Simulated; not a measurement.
Al (fcc (Cu type), Fm-3m) at seven volumes, DFT-LDA with PAW potentials, scaled uniformly. One row is withheld.

| V (Å³/atom) | P (GPa) |
|---|---|
| 14.378 | 9.71 |
| 14.852 | 5.90 |
| 15.326 | 2.69 |
| 15.800 | 0.00 |
| 16.274 | -2.27 |
| 16.748 | ? |
| 17.222 | -5.91 |

**Question.** Fit the shown pressures and predict the withheld one.

**Answer.** P = (3/2)B₀(x^(7/2) − x^(5/2))[1 + (3/4)(B′ − 4)(x − 1)] with x = (V₀/V)^(2/3). Least squares on the six rows gives V₀ = 15.800 Å³/atom, B₀ = 83.1 GPa, B′ = 4.52. At V = 16.748, x = 0.9619 and P = -4.25 GPa. The run itself gave -4.23 GPa.

The LDA relaxation kept the symmetry of its start.

Potentials: the earlier of the program's two PAW sets. The files were generated under PBE; for other functionals the program regenerates the frozen cores, and for LDA and PBEsol the local potential too.
